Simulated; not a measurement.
Which compounds prefer PtS type, P4₂/mmc, which zinc blende?

The same compounds were relaxed in two structure types, A (PtS type, P4₂/mmc) and B (zinc blende). The sign of the energy difference maps which chemistry favours which net.

The yardstick is HgSe. Energies compare within a row alone.

Data:

Methods, by column: energies: PBE, total energy at 0 K with the change to a 700 eV cutoff added (comparable within one formula alone); volumes: PBE, relaxed cell; gaps, gap of B: PBE; electronegativity spread: pymatgen's element table; height above the lowest phase: PBE, against the lowest phase of the formula computed here.

Definitions used: ΔE = E(B) − E(A); volume change = V(B)/V(A) − 1; shift = ΔE − ΔE_ref.

```csv
crystal,E of A (eV/atom),E of B (eV/atom),V of A (Å³/atom),V of B (Å³/atom),gap of A (eV),gap of B (eV),electronegativity spread (Pauling),lower of the two above the lowest phase (meV/atom),E(B) − E(A) (meV/atom),volume change (%),ΔE against the reference (meV/atom)
InP,−3176.487,−3177.004,27.16,26.45,0.00,0.44,0.41,0,−517.0,−2.6,−282
"HgSe, reference",−9641.246,−9641.481,32.07,30.66,0.00,0.00,0.55,0,−235.0,−4.4,0
ZnSe,−4394.314,−4394.770,25.14,23.55,0.00,1.15,0.90,0,−456.0,−6.3,−221
HgS,−7357.671,−7357.907,27.83,26.88,0.00,0.00,0.58,6,−236.0,−3.4,−1
HgO,−7189.355,−7189.382,18.06,18.53,0.00,0.00,1.44,143,−27.0,2.6,208
GaP,−2269.146,−2269.781,21.40,20.86,0.00,1.58,0.38,0,−635.0,−2.5,−400
```

Started from generated or typed cells, with no claim that the phase is known: InP; HgSe; ZnSe; HgS; HgO. Runs started from generated or typed cells of the structure named: GaP (for some of its values). No claim is made that these are known or stable phases: GaP. Dynamically unstable, with imaginary phonons beyond 50i cm⁻¹ at the level named: ZnSe in the PtS type (PBEsol). No gap (0.00) means none at this level, which can close a small real gap. Spin–orbit coupling is left out unless named.

Worked example:

Arithmetic for HgS:

- ΔE = 1000 × (−7357.907 − (−7357.671)) = −236.0 meV/atom
- volume change: 100 × (26.88/27.83 − 1) = −3.4 %
- ΔE against the reference: (−236.0) − (−235.0) = −1 meV/atom

Result:

By ΔE (most in favour of B first): GaP (−635.0 ± 6.9), InP (−517.0 ± 6.9), ZnSe (−456.0 ± 6.9), HgS (−236.0 ± 6.9) ≈ HgSe (−235.0 ± 6.9), HgO (−27.0 ± 6.9). The ± follows from allowances picked for this note (energies 0.004 eV/atom, energies 0.004 eV/atom, 4 meV/atom on the figure itself), carried to first order and added in quadrature; ≈ joins neighbours closer than their two ± added in quadrature.

A is lower for no row; B is lower for InP, HgSe, ZnSe, HgS, HgO, GaP. ΔE rises loosely with the electronegativity spread (rank correlation 0.77), so B's lead tends to be smaller in the more ionic compounds, though ZnSe breaks this order.

Caveats:

Phases never computed could lie lower. Vibrational terms are left out. Caveats that name a compound hold for one or both of its types. Rows are a sample of the formulas computed in both types, kept where one of the types is near the lowest computed phase for half the rows or more. Limits of the draw: compounds alone, the lowest cell of each type. As a rule kept out of such tables: 4f compounds, open-shell compounds run without a Hubbard term, cells close to a higher symmetry, and runs set to a pressure or over 12 % in volume from the crystal's fullest run.
